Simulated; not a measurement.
Input:

Input:
```yaml
crystal:
  lattice:
    - [0.0, 2.3838054707, 2.3838054707]
    - [2.3838054707, 0.0, 2.3838054707]
    - [2.3838054707, 2.3838054707, 0.0]
  atoms:
    - { symbol: Cd, position: [0.0, 0.0, 0.0] }
    - { symbol: O, position: [0.5, 0.5, 0.5] }
kpoints:
  mp_grid: { grid: [15, 15, 15] }
basis: { xc_grid: 2 }
hamiltonian:
  xc: pbe
  pseudopotentials: { kind: paw }
scf:
  occupations: { method: gaussian, width: 0.05 }
relax:
  f_tol: 0.01
  max_steps: 60
  cell: { stress_tol: 0.015 }
output: { eigenvalues: true }
```

Output (shortened):

```
Pseudopotential: Cd, paw, valence charge 20
Pseudopotential: O, paw, valence charge 6
Functional definition: PBE
Crystal: 2 atoms, lattice volume = 27.092 Å³
Basis set: ecut = 420 eV, 531 PW (Γ), exchange–correlation on 48×48×48 points (8 copies of the dense FFT grid, shifted against one another)
Bands: 17, of which v1, the nominal top of the filled ones, is band 13 counted from 1 (12 counted from 0)
Symmetry: 48 space group operations
Space group: Fm-3m (ITA 225), of the structure as read, at distance tolerance 3.0e-5 Å
k-points: 120 of 3375
SCF iter   1: F=—  HF=-8821.439875 eV  |F-HF|=—  |Δ(HF+E_count)|=         —  Δρ=1.03e-3  dr2=1.63e-4  ethr=1.77e-3  ⟨swp⟩=5.2  Hψ=9158  notcnv=0
preconditioner: auto → none
SCF iter   2: F=—  HF=-8821.440279 eV  |F-HF|=—  |Δ(HF+E_count)|=   4.04e-4  Δρ=3.45e-4  dr2=6.66e-6  ethr=6.27e-7  ⟨swp⟩=2.1  Hψ=4554  notcnv=0
SCF iter   3: F=—  HF=-8821.440304 eV  |F-HF|=—  |Δ(HF+E_count)|=   2.50e-5  Δρ=1.70e-4  dr2=1.59e-6  ethr=2.56e-8  ⟨swp⟩=2.0  Hψ=3008  notcnv=0
SCF iter   4: F=—  HF=-8821.440314 eV  |F-HF|=—  |Δ(HF+E_count)|=   1.00e-5  Δρ=7.32e-5  dr2=3.07e-7  ethr=6.11e-9  ⟨swp⟩=2.0  Hψ=3080  notcnv=0
iter 5 did not close the SCF: its close was put off for the readings that it lacked (scf_convergence_deferred on its scf_iter line)
SCF iter   5: F=-8821.440316 eV  HF=-8821.440316 eV  |F-HF|=9.45e-8  |Δ(HF+E_count)|=   2.06e-6  Δρ=1.61e-5  dr2=1.55e-8  ethr=1.18e-9  ⟨swp⟩=2.0  Hψ=3121  notcnv=0
SCF iter   6: F=-8821.440316 eV  HF=-8821.440316 eV  |F-HF|=1.04e-9  |Δ(HF+E_count)|=   9.67e-8  Δρ=1.74e-6  dr2=2.13e-10  ethr=5.98e-11  ⟨swp⟩=2.0  Hψ=6019  notcnv=0
the last iteration of the SCF fills more bands at one k-point than at another …
SCF 1 converged in 6 iterations: F = -8821.440316 eV  dr2 = 2.13e-10
relax step   1: F+E_penalty+E_count = -8821.44031614 eV  Δ(F+E_penalty+E_count) = +0.000e0 eV  max|allowed force component| = 0.0 eV/Å  Δτ_max = 0.0000 Å  P = +0.001 GPa  Ω = 27.092 Å³  (6 SCF iters, dr2 threshold 1.00e-7 eV, accepted)
Crystal: 2 atoms, lattice volume = 27.092 Å³
iter 1 solved again at ethr=8.75e-9 eV; its pass at ethr=3.10e-3 eV (dr2=2.27e-6 eV) is discarded
SCF iter   1: F=—  HF=-8821.440317 eV  |F-HF|=—  |Δ(HF+E_count)|=         —  Δρ=1.82e-6  dr2=2.66e-10  ethr=8.75e-9  ⟨swp⟩=3.2  Hψ=14771  notcnv=0
preconditioner: auto → none
SCF iter   2: F=—  HF=-8821.440316 eV  |F-HF|=—  |Δ(HF+E_count)|=   6.83e-7  Δρ=1.05e-6  dr2=8.21e-11  ethr=1.02e-12  ⟨swp⟩=2.3  Hψ=3761  notcnv=0
SCF iter   3: F=—  HF=-8821.440316 eV  |F-HF|=—  |Δ(HF+E_count)|=  2.55e-10  Δρ=4.23e-7  dr2=1.33e-11  ethr=1.00e-12  ⟨swp⟩=2.0  Hψ=3001  notcnv=0
iter 4 did not close the SCF: its close was put off for the readings that it lacked (scf_convergence_deferred on its scf_iter line)
SCF iter   4: F=-8821.440316 eV  HF=-8821.440316 eV  |F-HF|=1.82e-12  |Δ(HF+E_count)|=  6.18e-11  Δρ=5.86e-8  dr2=3.28e-13  ethr=1.00e-12  ⟨swp⟩=1.0  Hψ=2040  notcnv=0
iter 5 did not close the SCF: its close was put off for the readings that it lacked (scf_convergence_deferred on its scf_iter line)
SCF iter   5: F=-8821.440316 eV  HF=-8821.440316 eV  |F-HF|=0.00e0  |Δ(HF+E_count)|=  1.82e-12  Δρ=2.58e-8  dr2=5.90e-14  ethr=1.00e-12  ⟨swp⟩=1.0  Hψ=2040  notcnv=0
iter 6 did not close the SCF: its close was put off for the readings that it lacked (scf_convergence_deferred on its scf_iter line)
SCF iter   6: F=-8821.440316 eV  HF=-8821.440316 eV  |F-HF|=1.82e-12  |Δ(HF+E_count)|=    0.00e0  Δρ=8.69e-9  dr2=6.05e-15  ethr=1.00e-12  ⟨swp⟩=1.0  Hψ=2040  notcnv=0
iter 7 did not close the SCF: its close was put off for the readings that it lacked (scf_convergence_deferred on its scf_iter line)
SCF iter   7: F=-8821.440316 eV  HF=-8821.440316 eV  |F-HF|=0.00e0  |Δ(HF+E_count)|=    0.00e0  Δρ=2.11e-9  dr2=3.93e-16  ethr=1.00e-12  ⟨swp⟩=1.0  Hψ=2040  notcnv=0
SCF iter   8: F=-8821.440316 eV  HF=-8821.440316 eV  |F-HF|=0.00e0  |Δ(HF+E_count)|=  1.82e-12  Δρ=6.89e-10  dr2=3.81e-17  ethr=1.00e-12  ⟨swp⟩=1.0  Hψ=4560  notcnv=0
the last iteration of the SCF fills more bands at one k-point than at another …
SCF 2 converged in 8 iterations: F = -8821.440316 eV  dr2 = 3.81e-17
relax step   2: F+E_penalty+E_count = -8821.44031614 eV  Δ(F+E_penalty+E_count) = -5.275e-11 eV  max|allowed force component| = 0.0 eV/Å  Δτ_max = 0.0000 Å  P = +0.001 GPa  Ω = 27.092 Å³  stress off target by 7.18e-4 GPa  SCF on the basis re-selected at this …
basis re-selected at this cell: Δ(F+E_penalty+E_count) = -5.275e-11 eV, ΔP = +0.000 GPa vs the last step
the relaxation is at rest under the 48 symmetry operations that the run kept from its start: a minimum is not shown …
SCF converged after 8 iterations
Stability not checked: this state was not tested for a lower state beside it, because too few of the mixer's solves of this state at the end of the SCF gave a …
Free energy (F): -8821.440316 eV
Harris-Foulkes:  -8821.440316 eV  (|F-HF|=0.00e0)
Internal energy: -8821.440241 eV  (E = F + TS)
E sigma→0 (E₀):  -8821.440279 eV
Entropy (-TS):   -0.000075 eV (-0.038 meV/atom)
Fermi energy:    11.895792 eV
--- Per-component energies (eV) ---
  E_band       = -371.826122
  E_kinetic    = 678.667746
  E_local      = -3113.884160  (includes V_loc(G=0)·N_el)
  E_nonlocal   = 83.727371
  E_hartree    = 1436.632703
  E_xc         = -249.867380
  E_vxc        = -314.948280  (∫ρ·V_xc dr)
  E_paw        = -4242.963673  (= ΣΔE_a)
  E_vpaw       = -578.656576  (= ΣTr[D̂ρ^β])
  E_aug_tail   = 0.002373  (compensation charges beyond the density's cutoff)
  E_ewald      = -3413.755221
  E_smearing   = -0.000075  (= −TS)
  E_closure    =  0.000000  (closes the sum)
  Σ components = -8821.440316   (vs F -8821.440316, Δ=0.00e0)
  [band-id]    e_kinetic+e_local+e_nonlocal+2·e_hartree+e_vxc+e_vpaw+e_augmentation_tail = -371.826121   (vs E_band -371.826122, Δ=2.42e-7)
--- Forces (eV/Å), atoms counted from 1 ---
  atom   1  Cd     0.00000000     0.00000000     0.00000000
  atom   2  O      0.00000000     0.00000000     0.00000000
  max |Σ_I F_I| component: 0.0 eV/Å
--- Stress (GPa, compression-positive) ---
        0.000718       0.000000       0.000000
        0.000000       0.000718       0.000000
        0.000000       0.000000       0.000718
  P = ⅓ Tr σ = 0.0007 GPa (0.007 kbar)
--- Band table (eV; the first three rows and the last of 120) ---
  k-point 0: bands = ["-88.5433", "-49.6317", "-49.6317", "-49.6317", "-5.2036", "5.2145", "5.2145", "5.2145", "5.4918", "5.4918", "10.6468", "10.6468", "10.6468", "11.3531", "26.3311", "28.5815", "28.5815"]
  k-point 1: bands = ["-88.5433", "-49.6323", "-49.6318", "-49.6318", "-5.1756", "5.2002", "5.2243", "5.2243", "5.4629", "5.4629", "10.1018", "10.7021", "10.7021", "11.9614", "25.8039", "27.9252", "28.0878"]
  k-point 2: bands = ["-88.5432", "-49.6339", "-49.6321", "-49.6321", "-5.0953", "5.1513", "5.2247", "5.2247", "5.4121", "5.4121", "9.4132", "10.8559", "10.8559", "12.8440", "24.4549", "27.1518", "27.1518"]
  k-point 119: bands = ["-88.5423", "-49.6410", "-49.6404", "-49.6370", "-4.5287", "5.0272", "5.1200", "5.1704", "5.8246", "5.9820", "8.9852", "9.0946", "10.1712", "17.6024", "20.4976", "20.5213", "22.5343"]
--- Relaxed structure (1 steps of the walk, 1 accepted, 1 SCFs on fresh bases) ---
  F+E_penalty+E_count = -8821.44031614 eV   max|allowed force component| = 0.0 eV/Å   (the final SCF, on the basis selected at the relaxed cell)
  cell:  # Å, volume = 27.0921 Å³
    - [0.0, 2.3838054707, 2.3838054707]
    - [2.3838054707, 0.0, 2.3838054707]
    - [2.3838054707, 2.3838054707, 0.0]
  atoms:
    - { symbol: Cd, position: [0.0, 0.0, 0.0] }
    - { symbol: O, position: [0.5, 0.5, 0.5] }
```

Cost: around 6 core-seconds (rough) on shared cores.

The cell was relaxed with PBE under the symmetry of its start. Scalar-relativistic: spin–orbit coupling is off unless named, which matters more the heavier the elements.

Potentials: the later of the program's two PAW sets.

The program is a plane-wave DFT code.
